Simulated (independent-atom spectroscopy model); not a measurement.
Calculated: angle-resolved photoelectron peak ratio of a uniform film on a substrate, with effective attenuation lengths from TPP-2M inelastic mean free paths (nominal band gaps) corrected for elastic scattering by the single-scattering albedo, Dirac-Hartree-Slater cross sections, magic-angle geometry in the dipole approximation. Angles are from the surface normal. Film Au (18.99 g/cm³) on Al₂O₃ (3.95 g/cm³), photon energy 5414.7 eV, peaks Au 3d5/2 (film) and Al 1s (substrate).

Attenuation lengths: 2.43 nm for the film peak in the film, 2.86 nm for the substrate peak in the film and 6.94 nm in the substrate.

Q: The model is R = R∞·[1 − exp(−d/(L_f cos θ))]/exp(−d/(L_s cos θ)), with L_f and L_s the lengths of the film and substrate peaks in the film, and R∞ = 2.978 the ratio of the two bulk signals. How thick is the film?

| emission angle (°) | film/substrate ratio |
| --- | --- |
| 0 | 10.7 |
| 10 | 11.0 |
| 20 | 12.0 |
| 30 | 14.0 |
| 40 | 18.2 |
| 45 | 21.7 |
| 50 | 27.3 |
| 55 | 36.7 |

A: d = 4.2 nm. At normal emission 1 − exp(−d/L_f) = 0.822 and exp(−d/L_s) = 0.230, which gives R ≈ 10.7.
